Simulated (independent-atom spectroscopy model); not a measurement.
# X-ray reflectivity of CoSi₂ / Cu / AlN / ZrO₂ / GaAs

Simulated: specular X-ray reflectivity by Parratt recursion with Névot-Croce roughness and Henke factors; no beam divergence or background; θ is the grazing angle of incidence, not 2θ. Photon energy 6930.3 eV; layers from the top.

```
layer  density (g/cm³)  thickness (nm)  roughness of its top (nm)
CoSi₂             4.37              19                       0.57
   Cu             7.82            24.2                       0.68
  AlN             2.85            43.7                       0.27
 ZrO₂              5.5            1.74                       0.58
 GaAs             5.32       substrate                       0.58
```

```
θ (°)  log₁₀ R
 0.06     0.00
 0.07     0.00
 0.08    -0.01
 0.09    -0.01
  0.1    -0.01
 0.11    -0.01
 0.12    -0.01
 0.13    -0.01
 0.14    -0.01
 0.15    -0.01
 0.16    -0.01
 0.17    -0.01
 0.18    -0.01
 0.19    -0.02
  0.2    -0.02
 0.21    -0.02
 0.22    -0.02
 0.23    -0.02
 0.24    -0.02
 0.25    -0.03
 0.26    -0.03
 0.27    -0.03
 0.28    -0.03
 0.29    -0.04
  0.3    -0.04
 0.31    -0.05
 0.32    -0.05
 0.33    -0.07
 0.34    -0.08
 0.35    -0.10
 0.36    -0.14
 0.37    -0.22
 0.38    -0.36
 0.39    -0.52
  0.4    -0.43
 0.41    -0.28
 0.42    -0.21
 0.43    -0.20
 0.44    -0.23
 0.45    -0.33
 0.46    -0.53
 0.47    -0.90
 0.48    -1.89
 0.49    -1.61
  0.5    -1.12
 0.51    -1.10
 0.52    -1.32
 0.53    -1.64
 0.54    -1.78
 0.55    -1.70
```

The reflectivity stays below one half from 0.45° on. Away from its ends the grid shows 3 minima deeper than 0.02 in log₁₀ R, and log₁₀ R is -1.7 at 0.55°.
